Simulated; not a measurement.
Input file for the program:

Input:
```yaml
crystal:
  lattice:
    - [3.7551133583, 0.0, 0.0]
    - [-1.8775566791, 3.2520235624, 0.0]
    - [0.0, 0.0, 12.5072132618]
  atoms:
    - { symbol: Ca, position: [0.0, 0.0, 0.0] }
    - { symbol: Ca, position: [0.0, 0.0, 0.5] }
    - { symbol: Ca, position: [0.3333333333, 0.6666666667, 0.25] }
    - { symbol: Ca, position: [0.6666666667, 0.3333333333, 0.75] }
kpoints:
  mp_grid: { grid: [13, 13, 4] }
basis: { xc_grid: 2 }
hamiltonian:
  xc: lda
  pseudopotentials: { kind: paw }
scf:
  occupations: { method: gaussian, width: 0.1 }
relax:
  f_tol: 0.01
  max_steps: 60
  cell: { stress_tol: 0.004 }
output: { eigenvalues: true }
```

Output (shortened):

```
Pseudopotential: Ca, paw, valence charge 10
Functional definition: SPW92
Crystal: 4 atoms, lattice volume = 152.735 Å³
Basis set: ecut = 420 eV, 3017 PW (Γ), exchange–correlation on 54×54×180 points (8 copies of the dense FFT grid, shifted against one another)
Bands: 24, of which v1, the nominal top of the filled ones, is band 20 counted from 1 (19 counted from 0)
Symmetry: 24 space group operations
Space group: P63/mmc (ITA 194), of the structure as read, at distance tolerance 5.3e-5 Å
k-points: 63 of 676
SCF iter   1: F=—  HF=-7090.416664 eV  |F-HF|=—  |Δ(HF+E_count)|=         —  Δρ=3.98e-3  dr2=1.34e-2  ethr=1.77e-3  ⟨swp⟩=6.6  Hψ=6915  notcnv=0
preconditioner: auto → Kerker (q_TF=auto, 2.182 Å⁻¹)
SCF iter   2: F=—  HF=-7090.417403 eV  |F-HF|=—  |Δ(HF+E_count)|=   7.38e-4  Δρ=2.21e-3  dr2=4.13e-3  ethr=3.35e-5  ⟨swp⟩=2.3  Hψ=2477  notcnv=0
SCF iter   3: F=—  HF=-7090.417720 eV  |F-HF|=—  |Δ(HF+E_count)|=   3.17e-4  Δρ=3.57e-4  dr2=2.47e-4  ethr=1.03e-5  ⟨swp⟩=2.4  Hψ=2021  notcnv=0
SCF iter   4: F=—  HF=-7090.417761 eV  |F-HF|=—  |Δ(HF+E_count)|=   4.14e-5  Δρ=9.02e-5  dr2=1.66e-5  ethr=6.17e-7  ⟨swp⟩=1.2  Hψ=1530  notcnv=0
SCF iter   5: F=—  HF=-7090.417760 eV  |F-HF|=—  |Δ(HF+E_count)|=   1.64e-6  Δρ=1.13e-5  dr2=1.89e-7  ethr=4.15e-8  ⟨swp⟩=2.0  Hψ=1699  notcnv=0
SCF iter   6: F=-7090.417760 eV  HF=-7090.417760 eV  |F-HF|=4.92e-9  |Δ(HF+E_count)|=   9.80e-8  Δρ=2.77e-6  dr2=1.24e-8  ethr=2.50e-10  ⟨swp⟩=6.6  Hψ=7072  notcnv=0
SCF 1 converged in 6 iterations: F = -7090.417760 eV  dr2 = 1.24e-8
relax step   1: F+E_penalty+E_count = -7090.41775964 eV  Δ(F+E_penalty+E_count) = +0.000e0 eV  max|allowed force component| = 3.007e-17 eV/Å  Δτ_max = 0.0000 Å  P = -0.045 GPa  Ω = 152.735 Å³  (6 SCF iters, dr2 threshold 1.00e-7 eV, accepted)
Crystal: 4 atoms, lattice volume = 152.536 Å³
iter 1 solved again at ethr=1.01e-7 eV; its pass at ethr=3.10e-3 eV (dr2=4.05e-5 eV) is discarded
SCF iter   1: F=—  HF=-7090.418179 eV  |F-HF|=—  |Δ(HF+E_count)|=         —  Δρ=4.93e-5  dr2=2.17e-6  ethr=1.01e-7  ⟨swp⟩=3.1  Hψ=9318  notcnv=0
preconditioner: auto → Kerker (q_TF=auto, 2.183 Å⁻¹)
SCF iter   2: F=—  HF=-7090.418179 eV  |F-HF|=—  |Δ(HF+E_count)|=   5.32e-7  Δρ=3.07e-5  dr2=9.15e-7  ethr=5.42e-9  ⟨swp⟩=1.1  Hψ=1543  notcnv=0
SCF iter   3: F=-7090.418180 eV  HF=-7090.418180 eV  |F-HF|=5.59e-9  |Δ(HF+E_count)|=   4.32e-7  Δρ=3.61e-6  dr2=3.41e-8  ethr=2.66e-10  ⟨swp⟩=3.5  Hψ=5966  notcnv=0
SCF 2 converged in 3 iterations: F = -7090.418180 eV  dr2 = 3.41e-8
relax step   2: F+E_penalty+E_count = -7090.41817956 eV  Δ(F+E_penalty+E_count) = -4.199e-4 eV  max|allowed force component| = 6.129e-17 eV/Å  Δτ_max = 0.0000 Å  P = -0.017 GPa  Ω = 152.536 Å³  energy of the carried Pulay correction = +2.474e-6 eV  (3 SCF …
Crystal: 4 atoms, lattice volume = 152.419 Å³
iter 1 solved again at ethr=8.20e-8 eV; its pass at ethr=3.10e-3 eV (dr2=3.28e-5 eV) is discarded
SCF iter   1: F=—  HF=-7090.418292 eV  |F-HF|=—  |Δ(HF+E_count)|=         —  Δρ=4.45e-5  dr2=2.08e-6  ethr=8.20e-8  ⟨swp⟩=3.1  Hψ=9312  notcnv=0
preconditioner: auto → Kerker (q_TF=auto, 2.183 Å⁻¹)
SCF iter   2: F=—  HF=-7090.418293 eV  |F-HF|=—  |Δ(HF+E_count)|=   6.32e-7  Δρ=2.83e-5  dr2=9.59e-7  ethr=5.20e-9  ⟨swp⟩=1.1  Hψ=1534  notcnv=0
SCF iter   3: F=—  HF=-7090.418293 eV  |F-HF|=—  |Δ(HF+E_count)|=   3.76e-7  Δρ=3.87e-6  dr2=3.68e-8  ethr=2.40e-9  ⟨swp⟩=1.2  Hψ=1522  notcnv=0
SCF iter   4: F=-7090.418293 eV  HF=-7090.418293 eV  |F-HF|=3.96e-10  |Δ(HF+E_count)|=   7.67e-9  Δρ=6.74e-7  dr2=9.52e-10  ethr=5.31e-11  ⟨swp⟩=4.5  Hψ=4911  notcnv=0
SCF 3 converged in 4 iterations: F = -7090.418293 eV  dr2 = 9.52e-10
relax step   3: F+E_penalty+E_count = -7090.41829345 eV  Δ(F+E_penalty+E_count) = -1.139e-4 eV  max|allowed force component| = 1.966e-17 eV/Å  Δτ_max = 0.0000 Å  P = +0.000 GPa  Ω = 152.419 Å³  energy of the carried Pulay correction = +4.000e-6 eV  (4 SCF …
Crystal: 4 atoms, lattice volume = 152.419 Å³
iter 1 solved again at ethr=1.92e-7 eV; its pass at ethr=3.10e-3 eV (dr2=7.68e-5 eV) is discarded
SCF iter   1: F=—  HF=-7090.418289 eV  |F-HF|=—  |Δ(HF+E_count)|=         —  Δρ=2.15e-6  dr2=2.76e-9  ethr=1.92e-7  ⟨swp⟩=3.7  Hψ=10958  notcnv=0
preconditioner: auto → Kerker (q_TF=auto, 2.183 Å⁻¹)
SCF iter   2: F=—  HF=-7090.418290 eV  |F-HF|=—  |Δ(HF+E_count)|=   1.12e-6  Δρ=1.17e-6  dr2=1.04e-9  ethr=6.91e-12  ⟨swp⟩=3.8  Hψ=4070  notcnv=0
SCF iter   3: F=—  HF=-7090.418290 eV  |F-HF|=—  |Δ(HF+E_count)|=  2.91e-10  Δρ=6.90e-7  dr2=4.29e-10  ethr=2.59e-12  ⟨swp⟩=1.1  Hψ=1523  notcnv=0
SCF iter   4: F=—  HF=-7090.418290 eV  |F-HF|=—  |Δ(HF+E_count)|=  1.41e-10  Δρ=1.30e-7  dr2=4.58e-11  ethr=1.07e-12  ⟨swp⟩=1.6  Hψ=1579  notcnv=0
SCF iter   5: F=—  HF=-7090.418290 eV  |F-HF|=—  |Δ(HF+E_count)|=  4.55e-12  Δρ=5.05e-8  dr2=6.11e-12  ethr=1.15e-13 (applied; sched 1.00e-12)  ⟨swp⟩=1.5  Hψ=1586  notcnv=0
SCF iter   6: F=—  HF=-7090.418290 eV  |F-HF|=—  |Δ(HF+E_count)|=  1.82e-12  Δρ=2.58e-8  dr2=1.75e-12  ethr=1.53e-14 (applied; sched 1.00e-12)  ⟨swp⟩=1.1  Hψ=1520  notcnv=0
SCF iter   7: F=—  HF=-7090.418290 eV  |F-HF|=—  |Δ(HF+E_count)|=  1.82e-12  Δρ=1.61e-8  dr2=6.05e-13  ethr=4.37e-15 (applied; sched 1.00e-12)  ⟨swp⟩=1.2  Hψ=1530  notcnv=0
SCF iter   8: F=-7090.418290 eV  HF=-7090.418290 eV  |F-HF|=1.82e-12  |Δ(HF+E_count)|=  1.82e-12  Δρ=7.85e-9  dr2=1.54e-13  ethr=1.00e-12  ⟨swp⟩=4.6  Hψ=4882  notcnv=0
SCF 4 converged in 8 iterations: F = -7090.418290 eV  dr2 = 1.54e-13
relax step   4: F+E_penalty+E_count = -7090.41829019 eV  Δ(F+E_penalty+E_count) = +3.258e-6 eV  max|allowed force component| = 3.701e-17 eV/Å  Δτ_max = 0.0000 Å  P = +0.000 GPa  Ω = 152.419 Å³  stress off target by 1.15e-3 GPa  SCF on the basis re-selected at …
basis re-selected at this cell: Δ(F+E_penalty+E_count) = +3.258e-6 eV, ΔP =  0.000 GPa vs the last step
the relaxation is at rest under the 24 symmetry operations that the run kept from its start: a minimum is not shown …
SCF converged after 8 iterations
Stability not checked: this state was not tested for a lower state beside it, because too few of the mixer's solves of this state at the end of the SCF gave a …
Free energy (F): -7090.418290 eV
Harris-Foulkes:  -7090.418290 eV  (|F-HF|=1.82e-12)
Internal energy: -7090.393099 eV  (E = F + TS)
E sigma→0 (E₀):  -7090.405694 eV
Entropy (-TS):   -0.025191 eV (-6.298 meV/atom)
Fermi energy:    5.517568 eV
--- Per-component energies (eV) ---
  E_band       = -666.624712
  E_kinetic    = 1103.859263
  E_local      = -3281.491404  (includes V_loc(G=0)·N_el)
  E_nonlocal   = 269.104299
  E_hartree    = 1089.774142
  E_xc         = -536.160249
  E_vxc        = -673.830870  (∫ρ·V_xc dr)
  E_paw        = -3264.828774  (= ΣΔE_a)
  E_vpaw       = -263.814272  (= ΣTr[D̂ρ^β])
  E_aug_tail   = -0.000020  (compensation charges beyond the density's cutoff)
  E_ewald      = -2471.783018
  E_core_change = 1.132663  (= ΣΔE_core)
  E_smearing   = -0.025191  (= −TS)
  E_closure    = 0.000000  (closes the sum)
  Σ components = -7090.418290   (vs F -7090.418290, Δ=0.00e0)
  [band-id]    e_kinetic+e_local+e_nonlocal+2·e_hartree+e_vxc+e_vpaw+e_augmentation_tail = -666.624720   (vs E_band -666.624712, Δ=-7.91e-6)
--- Forces (eV/Å), atoms counted from 1 ---
  atom   1  Ca     0.00000000     0.00000000     0.00000000
  atom   2  Ca     0.00000000     0.00000000     0.00000000
  atom   3  Ca     0.00000000     0.00000000     0.00000000
  atom   4  Ca     0.00000000     0.00000000     0.00000000
  max |Σ_I F_I| component: 4.63e-18 eV/Å
--- Stress (GPa, compression-positive) ---
        0.000622       0.000000       0.000000
        0.000000       0.000622       0.000000
        0.000000       0.000000      -0.001151
  P = ⅓ Tr σ = 0.0000 GPa (0.000 kbar)
--- Band table (eV; the first three rows and the last of 63) ---
  k-point 0: bands = ["-35.9467", "-35.9373", "-35.9340", "-35.9246", "-17.2806", "-17.1835", "-17.1795", "-17.1129", "-17.1129", "-17.1011", "-17.1011", "-17.0986", "-17.0986", "-17.0868", "-17.0868", "-17.0800", "1.2720", "2.3553", "2.3568", "4.3439", …
  k-point 1: bands = ["-35.9459", "-35.9401", "-35.9312", "-35.9254", "-17.2731", "-17.2197", "-17.1429", "-17.1119", "-17.1119", "-17.1050", "-17.1050", "-17.0947", "-17.0947", "-17.0878", "-17.0878", "-17.0878", "1.3439", "1.8995", "2.8996", "4.0482", …
  k-point 2: bands = ["-35.9435", "-35.9435", "-35.9278", "-35.9278", "-17.2518", "-17.2518", "-17.1100", "-17.1100", "-17.1091", "-17.1091", "-17.1091", "-17.1091", "-17.0906", "-17.0906", "-17.0906", "-17.0906", "1.5564", "1.5564", "3.4893", "3.4893", …
  k-point 62: bands = ["-35.9192", "-35.9192", "-35.9157", "-35.9157", "-17.2486", "-17.2486", "-17.2380", "-17.2380", "-17.2110", "-17.2110", "-17.1972", "-17.1972", "-17.1398", "-17.1398", "-17.1284", "-17.1284", "5.1013", "5.1013", "5.5277", "5.5277", …
--- Relaxed structure (3 steps of the walk, 3 accepted, 1 SCFs on fresh bases) ---
  F+E_penalty+E_count = -7090.41829019 eV   max|allowed force component| = 3.701e-17 eV/Å   (the final SCF, on the basis selected at the relaxed cell)
  cell:  # Å, volume = 152.4189 Å³
    - [3.7604355693752964, -2.8908416093811613e-11, 0.0]
    - [-1.880217784662613, 3.256632732388061, 0.0]
    - [0.0, 0.0, 12.446058025295015]
  atoms:
    - { symbol: Ca, position: [0.0, 0.0, 0.0] }
    - { symbol: Ca, position: [0.0, 0.0, 0.49999999999999994] }
    - { symbol: Ca, position: [0.33333333333333326, 0.6666666666666666, 0.24999999999999997] }
    - { symbol: Ca, position: [0.6666666666666667, 0.3333333333333332, 0.7499999999999998] }
```

Cost: roughly 40 core-seconds on shared cores.

Space group P6_3/mmc (dhcp (α-La type)). The first step of the workflow began from a Materials Project structure, measured or hypothetical; the Crystallography Open Database files this formula in space group No. 194, but the cells were not matched. It is not the phase usual at ambient conditions (space group No. 225). Symmetry was held in the LDA relaxation; its stability against distortions is not shown here.

Potentials: the later of the program's two PAW sets.

The program is a plane-wave DFT code.
